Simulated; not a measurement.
# Li in NbTe2

All numbers below come from DFT PBE+D3(BJ), scalar-relativistic, plane waves, PAW.

Cutoff 420 eV; k points 8×8×4 on the computed 9-atom cell (Γ-centred); Gaussian smearing, width 0.10 eV; no spin polarisation for the host; each changed cell takes a mesh and smearing chosen by its own gap and starts from the host's moments or customary ones, or runs without spin. Cells and atoms are relaxed to the nearest stationary point that keeps the symmetry of their start (forces under 0.02 to 0.04 eV/Å, stress under 0.1 to 0.2 GPa); energies are at zero smearing, without zero-point or thermal terms.

Relaxed host (gap on the mesh 0 eV):

```yaml
crystal:
  lattice:
    - [7.19407, -1.80320, 0.05237]
    - [7.19407, 1.80320, 0.05237]
    - [-3.13027, 0.00000, 8.66050]
  atoms:
    - { symbol: Nb, position: [0.36301, 0.36301, 0.71146] }
    - { symbol: Nb, position: [0.63699, 0.63699, 0.28854] }
    - { symbol: Nb, position: [0.00000, 0.00000, 0.00000] }
    - { symbol: Te, position: [0.70158, 0.70158, 0.62127] }
    - { symbol: Te, position: [0.29842, 0.29842, 0.37873] }
    - { symbol: Te, position: [0.99930, 0.99930, 0.31125] }
    - { symbol: Te, position: [0.00070, 0.00070, 0.68875] }
    - { symbol: Te, position: [0.34781, 0.34781, 0.99303] }
    - { symbol: Te, position: [0.65219, 0.65219, 0.00697] }
```

Cases: (1) 1 Li in a 1×1×1 repeat of the cell, at (0.500 0.500 0.500) in fractions of that repeat, 2.50 Å from the nearest atom of the relaxed host; (2) 2 Li in a 1×1×1 repeat of the cell, at (0.183 0.183 0.806), (0.817 0.817 0.194) in fractions of that repeat, 2.42 Å from the nearest atom of the relaxed host.

The table gives the energy per Li taken from Li metal (negative: uptake is favourable), the mean voltage, the swelling and the final surroundings.

| case | formula | energy per Li (eV) | mean voltage (V) | ΔV (%) | principal strains (%) | nearest host atoms of the first Li | gap (eV) |
| --- | --- | --- | --- | --- | --- | --- | --- |
| 1 | LiNb3Te6 | -1.13 | 1.13 | +6.3 | +6.1 +2.4 -2.2 | 6 (Te) from 2.74 Å | 0 |
| 2 | Li2Nb3Te6 | -1.28 | 1.28 | +12.2 | +11.5 +1.7 -1.0 | 6 (Te) from 2.75 Å | 0 |

Each ion keeps what symmetry its start has, so a lower place off a symmetric site can be missed, above all for H.

Voltages count 1 electron per Li and hold for the ions inside the host, not for its break-up into other phases.

Relaxed structure of case 2, the lowest per ion:

```
Nb Te Li
1.0
     7.94618   -1.83325   -0.18992
     7.94618    1.83325   -0.18992
    -3.75011    0.00000    8.76778
Nb Te Li
3 6 2
Direct
  0.36234 0.36234 0.71517
  0.63766 0.63766 0.28483
  0.00000 0.00000 0.00000
  0.70931 0.70931 0.61803
  0.29069 0.29069 0.38197
  0.01898 0.01898 0.31634
  0.98102 0.98102 0.68366
  0.36192 0.36192 0.99671
  0.63808 0.63808 0.00329
  0.17186 0.17186 0.79934
  0.82814 0.82814 0.20066
```

Spin-orbit coupling is left out. 

Cost: 3 runs of about 22 core-minutes in all, on Arm Neoverse V2 (shared hosts).